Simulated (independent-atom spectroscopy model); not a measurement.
## Gd₂NiB₁₀: microprobe k-ratios

Material: Gd₂NiB₁₀, density 6.234 g/cm³ (from a DFT-relaxed cell). k-ratios are calculated against notional pure-element standards by Monte Carlo with 8000 tracks; absorption is included, secondary fluorescence is not, and H to Be give no line. Absorption of lines under 1 keV comes from tables that are poor there, so their k-ratios are uncertain by tens of per cent; lines near an edge of the matrix are ill-defined too.

Input settings:

```yaml
task: "epma"
elements: ["Gd", "Ni", "B"]
counts: [2, 1, 10]
density: 6.234   # g/cm^3
beam_energy: 15.0   # keV
take_off_angle: 40   # deg
```

Beam 15 keV at normal incidence, take-off angle 40°.

```tsv
line	mass share (%)	k-ratio	k / mass fraction	escaping fraction	mean depth (nm)
Gd Lα	65.3	0.561	0.86	0.97	210
Ni Kα	12.2	0.129	1.06	0.96	190
B Kα	22.5	0.114	0.51	0.11	310
```

Run: 0.60 s of CPU time on 1 thread of Intel(R) Xeon(R) Processor @ 2.60GHz (shared host), peak memory 0.87 GiB. The time includes the standards where they had not yet been cached.
